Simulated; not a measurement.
A generated cell, in the space group of a known form (sites not compared), of GePt: Pnma (No. 62), oP8; a = 5.7718 Å, b = 3.7130 Å, c = 6.1287 Å, α = 90.00°, β = 90.00°, γ = 90.00°; Pt 4c (0.497, 0.250, 0.307); Ge 4c (0.187, 0.250, 0.587). These are r2SCAN (plane waves to 500 eV, PAW, scalar-relativistic) values and carry that method's errors. Element references, the lowest calculated here: Pt (I4/mmm, body-centred tetragonal, not the ambient fcc form), Ge (Fd-3m).

### Question
What formation energy of this Pnma form of GePt does r2SCAN give against these element references?

### Answer
-0.47 eV/atom.

A lower structure of this composition may exist. Against a lower-lying fcc Pt, the formation energy would be less negative.

Static energies, no anion corrections, no zero-point energy. Values are rounded to 0.01 eV/atom. Not shown to be the ambient phase of their composition (a lower form may be missing, and a cell relaxed within its start's symmetry can be a saddle point): GePt (Pnma). Spin-orbit coupling is missing from these energies, which matters for elements this heavy. The compounds carry no spin polarisation.
